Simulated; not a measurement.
YN:
```cif
data_NY
_chemical_formula_sum 'Y1 N1'
_space_group_name_H-M_alt 'Pm-3m'
_space_group_IT_number 221
_space_group_name_Hall '-P 4 2 3'
_cell_length_a 2.95817
_cell_length_b 2.95817
_cell_length_c 2.95817
_cell_angle_alpha 90.000
_cell_angle_beta 90.000
_cell_angle_gamma 90.000
loop_
_atom_site_label
_atom_site_type_symbol
_atom_site_symmetry_multiplicity
_atom_site_Wyckoff_symbol
_atom_site_fract_x
_atom_site_fract_y
_atom_site_fract_z
_atom_site_occupancy
Y1 Y 1 a 0.00000 0.00000 0.00000 1
N1 N 1 b 0.50000 0.50000 0.50000 1
```

Relaxed with PBEsol.

Q: Which orbitals make up the states near the Fermi level in plane-wave PAW PBEsol?

A: Within 0.5 eV of the Fermi level: N 2p 59 %, Y 4d 39 %. Projections are on Löwdin-orthogonalised atomic valence shells; empty p or d shells of many metals are not among them.

Q: Tabulate the density of states.

A: States/eV per cell of 2 atoms, in 0.25 eV bins, energy from the Fermi level.

```csv
E (eV),total,Y 4d,N 2p,N 2s
-7.85,0.00,0.00,0.00,0.00
-7.60,0.00,0.00,0.00,0.00
-7.35,0.00,0.00,0.00,0.00
-7.10,0.00,0.00,0.00,0.00
-6.85,0.00,0.00,0.00,0.00
-6.60,0.00,0.00,0.00,0.00
-6.35,0.00,0.00,0.00,0.00
-6.10,0.00,0.00,0.00,0.00
-5.85,0.00,0.00,0.00,0.00
-5.60,0.00,0.00,0.00,0.00
-5.35,0.00,0.00,0.00,0.00
-5.10,0.01,0.00,0.00,0.00
-4.85,0.23,0.09,0.12,0.00
-4.60,0.46,0.18,0.24,0.00
-4.35,0.65,0.24,0.35,0.01
-4.10,0.86,0.31,0.48,0.01
-3.85,1.16,0.38,0.67,0.01
-3.60,1.74,0.52,1.05,0.01
-3.35,2.18,0.60,1.36,0.02
-3.10,1.47,0.39,0.94,0.02
-2.85,1.19,0.31,0.78,0.02
-2.60,1.11,0.28,0.75,0.02
-2.35,1.22,0.27,0.87,0.02
-2.10,1.44,0.29,1.05,0.03
-1.85,1.29,0.30,0.90,0.03
-1.60,1.26,0.30,0.87,0.03
-1.35,1.20,0.30,0.82,0.02
-1.10,1.38,0.33,0.98,0.02
-0.85,2.28,0.44,1.73,0.02
-0.60,1.96,0.29,1.60,0.01
-0.35,0.60,0.08,0.50,0.01
-0.10,0.34,0.08,0.25,0.00
0.15,0.35,0.19,0.15,0.00
0.40,0.45,0.37,0.08,0.00
0.65,0.54,0.46,0.07,0.00
0.90,0.64,0.56,0.07,0.00
1.15,0.81,0.72,0.07,0.00
1.40,1.24,1.08,0.11,0.00
1.65,0.91,0.79,0.08,0.00
1.90,0.65,0.57,0.06,0.00
2.15,0.53,0.46,0.05,0.00
2.40,0.47,0.41,0.04,0.00
2.65,0.42,0.36,0.04,0.00
2.90,0.38,0.32,0.03,0.00
3.15,0.37,0.32,0.03,0.00
3.40,0.39,0.32,0.03,0.01
3.65,0.48,0.37,0.04,0.04
3.90,0.66,0.50,0.05,0.08
4.15,1.11,0.82,0.07,0.15
4.40,2.11,1.60,0.11,0.24
4.65,1.89,1.49,0.13,0.14
4.90,2.26,1.85,0.16,0.12
```

The start of the workflow was typed in or built on a structure type; neither database checked (COD, Materials Project) lists it. COD files the formula under space group No. 225, so this cell is another polymorph or a model. Its standing as an ambient phase is unchecked. Symmetry was held in the PBEsol relaxation; its stability against distortions is not shown here. The run is not spin-polarised. Scalar-relativistic: spin–orbit coupling is off unless named, which matters more the heavier the elements.

Potentials: the earlier of the program's two PAW sets. The files were generated under PBE; for other functionals the program regenerates the frozen cores, and for LDA and PBEsol the local potential too.
